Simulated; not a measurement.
Input file for the program:

Input:
```yaml
crystal:
  lattice:
    - [1.2538154811, 0.7238907055, 6.2247187701]
    - [-1.2538154811, 0.7238907055, 6.2247187701]
    - [0.0, -1.447781411, 6.2247187701]
  atoms:
    - { symbol: C, position: [0.7356446989, 0.7356446989, 0.7356446989] }
    - { symbol: C, position: [0.8193566277, 0.8193566277, 0.8193566277] }
    - { symbol: C, position: [0.1806433723, 0.1806433723, 0.1806433723] }
    - { symbol: C, position: [0.2643553011, 0.2643553011, 0.2643553011] }
    - { symbol: C, position: [0.9587963757, 0.9587963757, 0.9587963757] }
    - { symbol: C, position: [0.0412036243, 0.0412036243, 0.0412036243] }
kpoints:
  mp_grid: { grid: [13, 13, 13] }
hamiltonian:
  xc: r2scan
  pseudopotentials: { kind: paw }
scf:
  occupations: { method: gaussian, width: 0.01 }
relax:
  f_tol: 0.002
  max_steps: 60
  cell: { stress_tol: 0.03 }
output: { eigenvalues: true }
```

Output (shortened):

```
basis.fft_grid_basis auto: the FFT boxes are laid along the combinations [[1, 0, -1], [0, 1, -1], [0, 0, 1]] of the cell's own vectors, 2.508, 2.508 and 6.391 …
Pseudopotential: C, paw, valence charge 4
Functional definition: r2SCAN
Crystal: 6 atoms, lattice volume = 33.898 Å³
Basis set: ecut = 500 eV, 881 PW (Γ), FFT grids on a1−a3, a2−a3, a3, exchange–correlation on 80×80×192 points (64 copies of the dense FFT grid, shifted against one another)
Bands: 18, of which v1, the nominal top of the filled ones, is band 12 counted from 1 (11 counted from 0)
Symmetry: 12 space group operations
Space group: R-3m (ITA 166), of the structure as read, at distance tolerance 3.2e-5 Å
k-points: 231 of 2197
SCF iter   1: F=—  HF=-1509.067376 eV  |F-HF|=—  |Δ(HF+E_count)|=         —  Δρ=9.74e-3  dr2=1.10e-2  dr2_τ=1.15e0  ethr=1.77e-3  ⟨swp⟩=6.3  Hψ=23851  notcnv=0
preconditioner: auto → none
SCF iter   2: F=—  HF=-1509.236222 eV  |F-HF|=—  |Δ(HF+E_count)|=   1.69e-1  Δρ=5.87e-3  dr2=3.71e-3  dr2_τ=2.11e-4  ethr=4.60e-5  ⟨swp⟩=3.0  Hψ=10707  notcnv=0  defer=359
SCF iter   3: F=—  HF=-1509.237483 eV  |F-HF|=—  |Δ(HF+E_count)|=   1.26e-3  Δρ=2.15e-3  dr2=4.93e-3  dr2_τ=1.93e-4  ethr=1.54e-5  ⟨swp⟩=3.2  Hψ=8276  notcnv=0  defer=359
SCF iter   4: F=—  HF=-1509.236204 eV  |F-HF|=—  |Δ(HF+E_count)|=   1.28e-3  Δρ=5.27e-4  dr2=6.75e-5  dr2_τ=9.03e-6  ethr=1.54e-5  ⟨swp⟩=3.1  Hψ=7119  notcnv=0  defer=359
SCF iter   5: F=—  HF=-1509.236197 eV  |F-HF|=—  |Δ(HF+E_count)|=   6.86e-6  Δρ=1.06e-4  dr2=1.94e-6  dr2_τ=3.29e-7  ethr=2.81e-7  ⟨swp⟩=2.3  Hψ=6381  notcnv=0  defer=359
SCF iter   6: F=—  HF=-1509.236197 eV  |F-HF|=—  |Δ(HF+E_count)|=   4.21e-7  Δρ=4.90e-5  dr2=2.53e-7  dr2_τ=4.33e-8  ethr=8.07e-9  ⟨swp⟩=2.0  Hψ=6014  notcnv=0  defer=359
SCF iter   7: F=-1509.236197 eV  HF=-1509.236197 eV  |F-HF|=3.85e-9  |Δ(HF+E_count)|=   1.07e-7  Δρ=5.97e-6  dr2=3.24e-9  dr2_τ=4.31e-10  ethr=4.17e-10  ⟨swp⟩=9.3  Hψ=19103  notcnv=0
SCF 1 converged in 7 iterations: F = -1509.236197 eV  dr2 = 3.24e-9
relax step   1: F+E_penalty+E_count = -1509.23619743 eV  Δ(F+E_penalty+E_count) = +0.000e0 eV  max|allowed force component| = 6.598e-4 eV/Å  Δτ_max = 0.0000 Å  P = -0.004 GPa  Ω = 33.898 Å³  (7 SCF iters, dr2 threshold 1.00e-7 eV, accepted)
Crystal: 6 atoms, lattice volume = 33.898 Å³
iter 1 solved again at ethr=6.50e-9 eV; its pass at ethr=3.10e-3 eV (dr2=1.56e-6 eV) is discarded
SCF iter   1: F=—  HF=-1509.236198 eV  |F-HF|=—  |Δ(HF+E_count)|=         —  Δρ=6.00e-6  dr2=3.29e-9  dr2_τ=4.32e-10  ethr=6.50e-9  ⟨swp⟩=4.5  Hψ=36984  notcnv=0
preconditioner: auto → none
SCF iter   2: F=—  HF=-1509.236197 eV  |F-HF|=—  |Δ(HF+E_count)|=   1.18e-7  Δρ=3.22e-6  dr2=1.05e-9  dr2_τ=9.60e-11  ethr=1.37e-11  ⟨swp⟩=2.5  Hψ=7108  notcnv=0
SCF iter   3: F=—  HF=-1509.236197 eV  |F-HF|=—  |Δ(HF+E_count)|=   1.15e-9  Δρ=1.53e-6  dr2=5.03e-10  dr2_τ=2.83e-11  ethr=4.37e-12  ⟨swp⟩=2.6  Hψ=6568  notcnv=0
SCF iter   4: F=-1509.236197 eV  HF=-1509.236197 eV  |F-HF|=6.82e-13  |Δ(HF+E_count)|=  2.05e-10  Δρ=1.49e-7  dr2=3.44e-12  dr2_τ=8.51e-13  ethr=1.00e-12  ⟨swp⟩=5.0  Hψ=20253  notcnv=0
SCF 2 converged in 4 iterations: F = -1509.236197 eV  dr2 = 3.44e-12
relax step   2: F+E_penalty+E_count = -1509.23619744 eV  Δ(F+E_penalty+E_count) = -8.718e-10 eV  max|allowed force component| = 6.678e-4 eV/Å  Δτ_max = 0.0000 Å  P = -0.004 GPa  Ω = 33.898 Å³  stress off target by 3.91e-3 GPa  SCF on the basis re-selected at …
basis re-selected at this cell: Δ(F+E_penalty+E_count) = -8.718e-10 eV, ΔP = +0.000 GPa vs the last step
the relaxation is at rest under the 12 symmetry operations that the run kept from its start: a minimum is not shown …
SCF converged after 4 iterations
Stability not checked: this state was not tested for a lower state beside it, because too few of the mixer's solves of this state at the end of the SCF gave a …
Free energy (F): -1509.236197 eV
Harris-Foulkes:  -1509.236197 eV  (|F-HF|=6.82e-13)
Internal energy: -1509.236197 eV  (E = F + TS)
E sigma→0 (E₀):  -1509.236197 eV
Fermi energy:    15.919559 eV
--- Per-component energies (eV) ---
  E_band       = 91.893039
  E_kinetic    = 553.284270
  E_local      = -364.536855  (includes V_loc(G=0)·N_el)
  E_nonlocal   = 157.783725
  E_hartree    = 80.802291
  E_xc         = -287.837283
  E_vxc        = -397.762985  (∫ρ·V_xc dr)
  E_paw        = -604.362676  (= ΣΔE_a)
  E_vpaw       = -39.469070  (= ΣTr[D̂ρ^β])
  E_aug_tail   = 0.000025  (compensation charges beyond the density's cutoff)
  E_vtau       = 20.989342  (kinetic-family band-sum trace: ∫τ·v_τ [+ j·A + Jᵃ·Aᵃ] dr)
  E_ewald      = -1044.221052
  E_core_change = -0.148642  (= ΣΔE_core)
  E_smearing   =  0.000000  (= −TS)
  E_closure    = 0.000000  (closes the sum)
  Σ components = -1509.236197   (vs F -1509.236197, Δ=0.00e0)
  [band-id]    e_kinetic+e_local+e_nonlocal+2·e_hartree+e_vxc+e_vpaw+e_augmentation_tail+e_vtau = 91.893035   (vs E_band 91.893039, Δ=-4.41e-6)
--- Forces (eV/Å), atoms counted from 1 ---
  atom   1  C      0.00000000     0.00000000    -0.00004225
  atom   2  C      0.00000000     0.00000000    -0.00066779
  atom   3  C      0.00000000     0.00000000     0.00066779
  atom   4  C      0.00000000     0.00000000     0.00004225
  atom   5  C      0.00000000     0.00000000    -0.00057557
  atom   6  C      0.00000000     0.00000000     0.00057557
  max |Σ_I F_I| component: 1.85e-17 eV/Å
--- Stress (GPa, compression-positive) ---
       -0.003688       0.000000       0.000000
        0.000000      -0.003688       0.000000
        0.000000       0.000000      -0.003912
  P = ⅓ Tr σ = -0.0038 GPa (-0.038 kbar)
--- Band table (eV; the first three rows and the last of 231) ---
  k-point 0: bands = ["-9.3851", "-6.3180", "-6.2558", "3.2834", "3.3679", "10.9359", "10.9359", "10.9827", "10.9827", "13.2297", "13.5547", "13.5547", "19.0176", "19.0176", "19.2733", "21.8852", "22.0022", "22.0022"]
  k-point 1: bands = ["-9.2295", "-6.2926", "-5.9812", "3.1527", "3.7252", "9.9808", "10.4388", "10.5403", "10.7549", "12.7896", "13.0206", "13.2815", "19.1797", "19.4126", "19.5687", "21.7052", "22.3967", "22.4971"]
  k-point 2: bands = ["-8.7642", "-5.9929", "-5.3851", "3.2125", "4.2995", "7.9979", "8.8500", "9.7506", "10.0608", "11.0535", "12.3905", "12.6145", "19.2895", "20.0965", "20.3418", "21.1144", "23.1364", "23.6691"]
  k-point 230: bands = ["-8.5008", "-8.3837", "-3.4314", "-0.5770", "9.0920", "9.3784", "9.6088", "10.0628", "11.5566", "11.8929", "11.9445", "12.4470", "19.9424", "20.3932", "20.4828", "21.1502", "21.3310", "21.6930"]
--- Relaxed structure (1 steps of the walk, 1 accepted, 1 SCFs on fresh bases) ---
  F+E_penalty+E_count = -1509.23619744 eV   max|allowed force component| = 6.678e-4 eV/Å   (the final SCF, on the basis selected at the relaxed cell)
  cell:  # Å, volume = 33.8983 Å³
    - [1.2538154810764393, 0.7238907055136028, 6.2247187701]
    - [-1.2538154810764393, 0.7238907055136028, 6.2247187701]
    - [0.0, -1.4477814110272056, 6.2247187701]
  atoms:
    - { symbol: C, position: [0.7356446989, 0.7356446989, 0.7356446989] }
    - { symbol: C, position: [0.8193566277000002, 0.8193566277000002, 0.8193566277000002] }
    - { symbol: C, position: [0.1806433723, 0.1806433723, 0.1806433723] }
    - { symbol: C, position: [0.26435530110000005, 0.26435530110000005, 0.26435530110000005] }
    - { symbol: C, position: [0.9587963757, 0.9587963757, 0.9587963757] }
    - { symbol: C, position: [0.041203624300000005, 0.041203624300000005, 0.041203624300000005] }
```

Cost: about 19 core-seconds (a rough figure) on shared cores.

The start of the workflow was typed in or built on a structure type; it is the 9R stacking polytype of diamond, with each atom bonded to four others, and not rhombohedral graphite, which shares space group No. 166. It is not the phase usual at ambient conditions (space group No. 194, 227). The cell was relaxed with r²SCAN under the symmetry of its start; whether a distortion lowers the energy is not shown.

Potentials: the later of the program's two PAW sets.

The program is a plane-wave DFT code.
